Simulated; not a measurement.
Input and command of a plane-wave DFT calculation:

```yaml
crystal:
  lattice:
    - [4.3929501821, 0.0, 0.0]
    - [0.0, 4.3929501821, 0.0]
    - [0.0, 0.0, 6.0184673136]
  atoms:
    - { symbol: Sr, position: [0.0, 0.0, 0.0] }
    - { symbol: Sr, position: [0.5, 0.5, 0.0] }
    - { symbol: P, position: [0.0, 0.5, 0.2602] }
    - { symbol: P, position: [0.5, 0.0, 0.7398] }
basis:
  ecutwfc: 420
kpoints:
  mp_grid: { grid: [4, 4, 4] }
hamiltonian:
  xc: pbe
scf:
  occupations: { method: gaussian, width: 0.1 }
  lower_state_search: "off"
output:
  forces: true
  stress: true
  eigenvalues: true
relax:
  adjacent_minimum: "off"
  f_tol: 0.04
  max_steps: 70
  cell: { stress_tol: 0.4 }
```

```bash
dft run input.yaml --threads 1 --pin off --max-ram 2560MiB --backend cpu --events-out ev --progress --plain --runs-dir out
```

Processor: Intel(R) Xeon(R) Platinum 8488C (Sapphire Rapids), 1 thread, on a host shared with other jobs.

Estimate time, memory and problem size.

About 54 s on 1 thread of Intel(R) Xeon(R) Platinum 8488C (Sapphire Rapids), on a shared host, peak memory 0.4 GiB. It solves 19 bands at 18 k points (the mesh reduced by the symmetry that the task leaves, which can be less than the crystal's) with about 1975 plane waves (on the last cell), in 109 SCF iterations over 19 ionic steps.
